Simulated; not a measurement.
The cell whose phonons are given is a generated cell of Si2W: the first start was made by placing the elements on the sites of a structure type, and the end was not matched to a known phase here, so it may be hypothetical. Known forms of Si2W include space group No. 139.

Phonons of a relaxed structure of Si2W by density-functional perturbation theory (low response-accuracy setting, no LO–TO term) at Γ and zone-boundary points with q components 0 or ½ of the primitive reciprocal vectors. Calculation: r2SCAN (plane waves to 500 eV, PAW, scalar-relativistic). Γ-centred k-mesh 10×10×14, Fermi–Dirac smearing 0.05 eV. The values are rounded to 5 cm⁻¹; in metals and narrow-gap cells they move by 10 % and more with mesh and smearing.

```yaml
crystal:
  lattice:
    - [4.34266, 0.00000, 0.00000]
    - [-2.17133, 3.76085, 0.00000]
    - [0.00000, 0.00000, 2.61911]
  atoms:
    - { symbol: W, position: [0.00000, 0.00000, 0.89482] }
    - { symbol: Si, position: [0.66667, 0.33333, 0.60194] }
    - { symbol: Si, position: [0.33333, 0.66667, 0.60194] }
```

Space group P6mm (No. 183).

| q | wavenumbers (cm⁻¹; i marks imaginary) |
|---|---|
| Γ | 0 (×3), 100, 170, 230 (×2), 400 (×2) |
| M (½, 0, 0) | 30i, 35, 115, 135, 160, 195, 280, 380, 400 |
| A (0, 0, ½) | 85i, 35 (×2), 95, 240 (×2), 255, 370 (×2) |
| L (½, 0, ½) | 100, 105, 160, 185, 195, 225, 285, 360, 385 |

What do these wavenumbers say about the structure?

It is dynamically unstable: imaginary modes at M (½, 0, 0) (30i cm⁻¹), A (0, 0, ½) (85i cm⁻¹).

The atoms are displaced along the most unstable mode at A (0, 0, ½) (largest move 0.15 Å) and cell and atoms are relaxed. What results?

The pattern moves W by 0.00, Si by 1.00 (largest amplitude of each element, relative to the largest of all) and lowers the symmetry to P6₃mc (No. 186) in a cell of 6 atoms. On relaxation it ends in P6₃mc (No. 186), which differs from the parent in cell or symmetry but not in energy within the accuracy of the k-meshes; volume +0.4 %.

Space group P6₃mc (No. 186); a = 4.3427 Å, b = 4.3427 Å, c = 5.2574 Å, α = 90.00°, β = 90.00°, γ = 120.00°

| atom | site | symmetry | x | y | z |
|---|---|---|---|---|---|
| W | 2a | 3m. | 0.0000 | 0.0000 | 0.4459 |
| Si | 2b | 3m. | 0.6667 | 0.3333 | 0.2906 |
| Si | 2b | 3m. | 0.3333 | 0.6667 | 0.3129 |

The atoms are displaced along the most unstable mode at M (½, 0, 0) (largest move 0.15 Å) and cell and atoms are relaxed. What results?

The pattern moves W by 0.44, Si by 1.00 (largest amplitude of each element, relative to the largest of all) and lowers the symmetry to Pma2 (No. 28) in a cell of 6 atoms. On relaxation it does not go back: it reaches Pmma (No. 51), 0.03 eV/atom below the parent; volume -0.5 %.

```cif
data_Si4W2
_chemical_formula_sum 'W2 Si4'
_space_group_name_H-M_alt 'Pmma'
_space_group_IT_number 51
_space_group_name_Hall '-P 2a 2a'
_cell_length_a 4.40190
_cell_length_b 2.64674
_cell_length_c 7.30698
_cell_angle_alpha 90.000
_cell_angle_beta 90.000
_cell_angle_gamma 90.000
loop_
_space_group_symop_operation_xyz
  'x, y, z'
  '-x, -y, -z'
  '-x+1/2, -y, z'
  'x+1/2, y, -z'
  'x+1/2, -y, -z'
  '-x+1/2, y, z'
  '-x, y, -z'
  'x, -y, z'
loop_
_atom_site_label
_atom_site_type_symbol
_atom_site_symmetry_multiplicity
_atom_site_Wyckoff_symbol
_atom_site_fract_x
_atom_site_fract_y
_atom_site_fract_z
_atom_site_occupancy
W1 W 2 e 0.25000 0.00000 0.27968 1
Si1 Si 2 e 0.75000 0.00000 0.07454 1
Si2 Si 2 f 0.25000 0.50000 0.60547 1
```

No spin polarisation in the result.
